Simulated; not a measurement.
Si in space group P6_3/mmc (No. 194; Si on 4f) under volume change, plane-wave PAW PBEsol, shape and atoms relaxed at each volume.

```json
[
 {"V (Å³/atom)": "18.230", "E − E(relaxed) (meV/atom)": "…", "P (GPa)": "…", "gap on the k-mesh (eV)": "…"},
 {"V (Å³/atom)": "18.831", "E − E(relaxed) (meV/atom)": "23.5", "P (GPa)": "6.62", "gap on the k-mesh (eV)": "0.15"},
 {"V (Å³/atom)": "19.432", "E − E(relaxed) (meV/atom)": "5.6", "P (GPa)": "3.05", "gap on the k-mesh (eV)": "0.23"},
 {"V (Å³/atom)": "20.033", "E − E(relaxed) (meV/atom)": "0.0", "P (GPa)": "0.00", "gap on the k-mesh (eV)": "0.30"},
 {"V (Å³/atom)": "20.634", "E − E(relaxed) (meV/atom)": "5.0", "P (GPa)": "-2.61", "gap on the k-mesh (eV)": "0.36"},
 {"V (Å³/atom)": "21.235", "E − E(relaxed) (meV/atom)": "19.1", "P (GPa)": "-4.83", "gap on the k-mesh (eV)": "0.41"},
 {"V (Å³/atom)": "21.836", "E − E(relaxed) (meV/atom)": "…", "P (GPa)": "…", "gap on the k-mesh (eV)": "…"}
]
```

**Question.** Some entries are withheld; supply them.

**Answer.** 
- 18.230, E − E(relaxed) (meV/atom): 56.0
- 18.230, P (GPa): 10.79
- 18.230, gap on the k-mesh (eV): 0.07
- 21.836, E − E(relaxed) (meV/atom): 40.9
- 21.836, P (GPa): -6.72
- 21.836, gap on the k-mesh (eV): 0.46

**Question.** What does a third-order Birch–Murnaghan fit give for V₀, B₀ and B′?

**Answer.** V₀ = 20.03 Å³/atom, B₀ = 93.7 GPa, B′ = 4.2.

The first step of the workflow began from a Materials Project structure, measured or hypothetical; the Crystallography Open Database copy checked does not list it. It is not the phase usual at ambient conditions (space group No. 227). The cell was relaxed with PBEsol under the symmetry of its start; whether a distortion lowers the energy is not shown.

Potentials: the earlier of the program's two PAW sets. The files were generated under PBE; for other functionals the program regenerates the frozen cores, and for LDA and PBEsol the local potential too.
